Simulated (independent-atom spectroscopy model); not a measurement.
Simulated without chemical shifts from Dirac-Slater cross sections, dipole angular factors and TPP-2M paths; analyser transmission is flat. The TPP-2M gap parameter is set to 0, which shortens the paths if the solid is an insulator. At this photon energy non-dipole terms are ignored and TPP-2M is extrapolated. Listed are full shells bound by more than 14 eV, with kinetic energy above 150 eV and area above 1 % of the strongest (a doublet is listed only if both partners pass the cuts on binding and kinetic energy, and then whole if its stronger partner passes 1 %); Auger lines and the 2s levels of N, O and F are left out, and shallow levels are bands in real solids. Conditions: photon energy 5414.7 eV, 60° between source and analyser; density 5.646 g/cm³.

Question: Every element of the compound shows at least one peak. Which elements are present, and in what ratio?

```
binding energy (eV)  relative intensity
               44.3                 1.3
               50.9                 4.5
               55.7                 2.5
               87.1                 3.7
              335.2                 8.1
              340.5                 5.8
              346.2                 3.3
              349.7                 1.7
              438.4                 9.5
              532.3                26.5
              559.9                14.6
              671.6                17.5
             3173.0               100.0
             3330.0                52.4
             3604.0                39.3
             4038.5                51.0
```

In this model the signal per atom, relative to the largest, is 0.510 for the peak at 4038.5, 1.00 for the peak at 3173.0.

Answer: CaPd. Assignments: 44.3 Ca 3s, 50.9 Pd 4p3/2, 55.7 Pd 4p1/2, 87.1 Pd 4s, 335.2 Pd 3d5/2, 340.5 Pd 3d3/2, 346.2 Ca 2p3/2, 349.7 Ca 2p1/2, 438.4 Ca 2s, 532.3 Pd 3p3/2, 559.9 Pd 3p1/2, 671.6 Pd 3s, 3173.0 Pd 2p3/2, 3330.0 Pd 2p1/2, 3604.0 Pd 2s, 4038.5 Ca 1s. Intensity over signal per atom gives Ca 51.0/0.510 ≈ 100, Pd 100.0/1.00 ≈ 100, in the ratio 1 : 1.
